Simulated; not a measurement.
RaAg3 in the TiAl3-type structure

Level of theory: DFT, PBEsol, scalar-relativistic, no spin polarisation; plane waves to 600 eV with PAW datasets, 8×8×8 k-mesh, Gaussian smearing of 0.05 eV. The datasets are the program's generated set soft_2.

```
Ra Ag
1.0
    -2.66531    2.66531    3.69131
     2.66531   -2.66531    3.69131
     2.66531    2.66531   -3.69131
Ra Ag
1 3
Cartesian
  0.0000 0.0000 0.0000
  0.0000 0.0000 3.6913
  0.0000 2.6653 1.8457
  2.6653 0.0000 1.8457
```

This is a trial structure made by placing the elements on a prototype's sites, so it needn't be the stable form.

The cell above was scaled in volume, and shape and atoms were relaxed at each volume within its symmetry. Energies are counted from the cell above.

At this volume the pressure is -0.13 GPa; it isn't quite the equilibrium of this level of theory.

```
V (Å³/atom)  ΔE (meV/atom)  P from the stress (GPa)
     25.174           4.92                     1.71
     25.698           0.96                     0.73
     26.223           0.00                    -0.13
     26.747           1.70                    -0.89
     27.272           5.74                    -1.56
```

Task: Do the energies and the pressures agree? Compare −ΔE/ΔV between neighbouring points (1 meV/Å³ = 0.1602 GPa) with the mean of their pressures.

Result: 
| interval (Å³/atom) | −ΔE/ΔV (GPa) | mean P (GPa) |
| --- | --- | --- |
| 25.17 to 25.70 | 1.2 | 1.2 |
| 25.70 to 26.22 | 0.3 | 0.3 |
| 26.22 to 26.75 | -0.5 | -0.5 |
| 26.75 to 27.27 | -1.2 | -1.2 |
They differ by 0.01 GPa at most.

Task: What do the two routes give for V0, B0 and B0′?

Result: A third-order Birch–Murnaghan fit of the energies: V0 = 26.14 Å³/atom, B0 = 41 GPa, B0′ = 5.2. A polynomial of P in ln V, with B = −dP/d ln V at P = 0: V0 = 26.14 Å³/atom, B0 = 41 GPa, B0′ = 5.1.

B0·V0 = 41.2 GPa × 26.14 Å³ = 6.72 eV/atom sets the scale: near the minimum ΔE ≈ ½ B0 V0 x², with x = V/V0 − 1, and a pressure of 0.4 GPa squeezes the volume by about 1 %.

Scalar-relativistic only: spin–orbit splittings of the heavy atoms' levels are missing. The run is a metal.

Wall-clock times with 4 atoms in the input, where recorded: PBEsol fixed-volume relaxation (4 runs), 13 to 16 s each; PBEsol single point, 23 s. They ran on 4 threads (processor not recorded). This isn't a like-for-like benchmark. The program was a development build.
